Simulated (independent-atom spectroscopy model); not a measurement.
## Photoelectron survey of Cs₂LiMoF₆

Material: Cs₂LiMoF₆, density 4.708 g/cm³ (from a DFT-relaxed cell). Peak areas are calculated for a homogeneous solid (computed cross sections, dipole angular factors, TPP-2M paths, tabulated binding energies of the elements, no chemical shifts). The TPP-2M gap parameter is set to 0, which shortens the paths if the solid is an insulator. At this photon energy non-dipole terms are ignored and TPP-2M is extrapolated. Listed are full shells bound by more than 14 eV, with kinetic energy above 150 eV and area above 1 % of the strongest (a doublet is listed only if both partners pass the cuts on binding and kinetic energy, and then whole if its stronger partner passes 1 %); Auger lines and the 2s levels of N, O and F are left out, and shallow levels are bands in real solids.

Conditions: photon energy 2984.3 eV, 60° between source and analyser.

```
binding energy (eV)  assignment  relative intensity
               22.7       Cs 5s                 2.2
               35.5    Mo 4p3/2                 3.9
               37.6    Mo 4p1/2                 2.1
               63.2       Mo 4s                 2.6
               77.5    Cs 4d5/2                18.7
               79.8    Cs 4d3/2                13.3
              161.3    Cs 4p3/2                26.4
              172.4    Cs 4p1/2                13.9
              227.9    Mo 3d5/2                11.0
              231.1    Mo 3d3/2                 7.7
              232.3       Cs 4s                12.8
              394.0    Mo 3p3/2                24.7
              411.6    Mo 3p1/2                13.1
              506.3       Mo 3s                12.9
              685.4        F 1s                67.7
              726.6    Cs 3d5/2               100.0
              740.5    Cs 3d3/2                70.4
             1003.0    Cs 3p3/2                99.3
             1071.0    Cs 3p1/2                50.0
             1211.0       Cs 3s                37.0
             2520.0    Mo 2p3/2                54.0
             2625.0    Mo 2p1/2                24.1
```

**Question.** How do the shares of the listed intensity compare with the atomic fractions?

**Answer.** Cs: 66.5 % of the intensity, 20.0 % of the atoms; Mo: 23.4 % of the intensity, 10.0 % of the atoms; F: 10.1 % of the intensity, 60.0 % of the atoms. Subshell cross sections and mean free paths differ from peak to peak. No peak is listed for Li (not excited, outside the range or under the cut).
